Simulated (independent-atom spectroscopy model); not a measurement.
Angle-resolved photoemission from 0.59 nm CdTe on Si

Calculated: angle-resolved photoelectron peak ratio of a uniform film on a substrate, with effective attenuation lengths from TPP-2M inelastic mean free paths (nominal band gaps) corrected for elastic scattering by the single-scattering albedo, Dirac-Hartree-Slater cross sections, magic-angle geometry in the dipole approximation. Angles are from the surface normal. Film CdTe (5.55 g/cm³) on Si (2.33 g/cm³), photon energy 5414.7 eV, peaks Te 2p3/2 (film) and Si 1s (substrate).

Attenuation lengths: 1.78 nm for the film peak in the film, 5.02 nm for the substrate peak in the film and 6.42 nm in the substrate.

The ratio is R = R∞·[1 − exp(−d/(L_f cos θ))]/exp(−d/(L_s cos θ)), with L_f and L_s the first two lengths and R∞ = 0.5986 the ratio of the bulk signals, which holds the third.

| emission angle (°) | film/substrate ratio |
| --- | --- |
| 0 | 0.190 |
| 10 | 0.192 |
| 20 | 0.201 |
| 30 | 0.218 |
| 40 | 0.245 |
| 45 | 0.264 |
| 50 | 0.289 |
| 55 | 0.322 |
